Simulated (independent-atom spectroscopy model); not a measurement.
# X-ray reflectivity of NiO / SiO₂

Calculated: specular X-ray reflectivity by Parratt recursion with Névot-Croce roughness and Henke factors; no beam divergence or background; θ is the grazing angle of incidence, not 2θ. Photon energy 8047.8 eV; layers from the top.

```
layer  density (g/cm³)  thickness (nm)  roughness of its top (nm)
  NiO             6.16            1.65                       0.55
 SiO₂              2.2       substrate                       0.27
```

(θ (°), log₁₀ R): (0.100, -0.01), (0.150, -0.01), (0.200, -0.03), (0.250, -0.77), (0.300, -1.16), (0.350, -1.42), (0.400, -1.61), (0.450, -1.78), (0.500, -1.91), (0.550, -2.04), (0.600, -2.15), (0.650, -2.26), (0.700, -2.36), (0.750, -2.45), (0.800, -2.54), (0.850, -2.63), (0.900, -2.72), (0.950, -2.81), (1.000, -2.89), (1.050, -2.98), (1.100, -3.06), (1.150, -3.14), (1.200, -3.23), (1.250, -3.31), (1.300, -3.40), (1.350, -3.49), (1.400, -3.58), (1.450, -3.67), (1.500, -3.76), (1.550, -3.85), (1.600, -3.95), (1.650, -4.04), (1.700, -4.14), (1.750, -4.24), (1.800, -4.35), (1.850, -4.45), (1.900, -4.56), (1.950, -4.67), (2.000, -4.78), (2.050, -4.90)

The reflectivity stays below one half from 0.25° on. Away from its ends the grid shows no minima deeper than 0.02 in log₁₀ R, and log₁₀ R is -4.9 at 2.05°.
